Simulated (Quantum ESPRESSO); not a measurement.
Field gradients of Y₂C(NO)₂ from a PBE PAW density (pw.x of a modified build of Quantum ESPRESSO, JTH datasets) with the all-electron reconstruction of Petrilli and co-workers. The input of pw.x:

```
&CONTROL
  calculation = 'scf'
  prefix = 'x'
  pseudo_dir = './pseudo'
  outdir = './out'
  tprnfor = .true.
/
&SYSTEM
  ibrav = 0
  nat = 7
  ntyp = 4
  ecutwfc = 50
  ecutrho = 200
  occupations = 'fixed'
  nbnd = 28
/
&ELECTRONS
  conv_thr = 1e-11
/
ATOMIC_SPECIES
Y 88.906 Y.GGA_PBE-JTH.UPF
C 12.011 C.GGA_PBE-JTH.UPF
N 14.007 N.GGA_PBE-JTH.UPF
O 15.999 O.GGA_PBE-JTH.UPF
CELL_PARAMETERS angstrom
    3.698989866483     0.000000000000     0.000000000000
   -1.849494933241     3.203419192715     0.000000000000
    0.000000000000     0.000000000000     8.168860000000
ATOMIC_POSITIONS crystal
Y      0.333333000000     0.666667000000     0.677520000000
Y      0.666666333333     0.333333666667     0.322480000000
C     -0.000000333333     0.000000333333     0.000000000000
N     -0.000000333333     0.000000333333     0.150150000000
N     -0.000000333333     0.000000333333     0.849850000000
O      0.333333000000     0.666667000000     0.396660000000
O      0.666666333333     0.333333666667     0.603340000000
K_POINTS automatic
7 7 3 0 0 0
```
Geometry: a computed entry of the Materials Project; it was not checked against measured cells. It is Y2C(NO)2 in P-3m1; whether this form has been observed was not checked. Stability against distortions was not tested. Forces on the atoms reach 0.43 eV/Å at this level. The run has no spin polarisation.

Vzz is the sum of three terms, each taken along its main axis: the smooth valence density, the ions (nucleus and frozen core) with the augmentation charges of all other spheres, and the all-electron minus smooth density in the atom's own sphere. The split hangs on the datasets.  Cores are frozen. Against all-electron runs on small test molecules, this scheme's |Vzz| missed by +9 % on C, under 1 % on N, −2 to +6 % on O. Y had no test against all-electron runs.

```json
[
 {"site": "Y (atoms 1, 2)", "smooth valence density": "0.119", "ions and other spheres": "-0.115", "own sphere": "…", "Vzz (a.u.)": "…"},
 {"site": "C (atom 3)", "smooth valence density": "-1.969", "ions and other spheres": "1.731", "own sphere": "…", "Vzz (a.u.)": "…"},
 {"site": "N (atoms 4, 5)", "smooth valence density": "-0.651", "ions and other spheres": "0.737", "own sphere": "…", "Vzz (a.u.)": "…"},
 {"site": "O (atoms 6, 7)", "smooth valence density": "0.140", "ions and other spheres": "-0.156", "own sphere": "…", "Vzz (a.u.)": "…"}
]
```

Q: What belongs in the gaps?

A: 
- Y (atoms 1, 2), own sphere: 0.588
- Y (atoms 1, 2), Vzz (a.u.): 0.591
- C (atom 3), own sphere: -0.338
- C (atom 3), Vzz (a.u.): -0.575
- N (atoms 4, 5), own sphere: 0.006
- N (atoms 4, 5), Vzz (a.u.): 0.092
- O (atoms 6, 7), own sphere: -0.041
- O (atoms 6, 7), Vzz (a.u.): -0.057
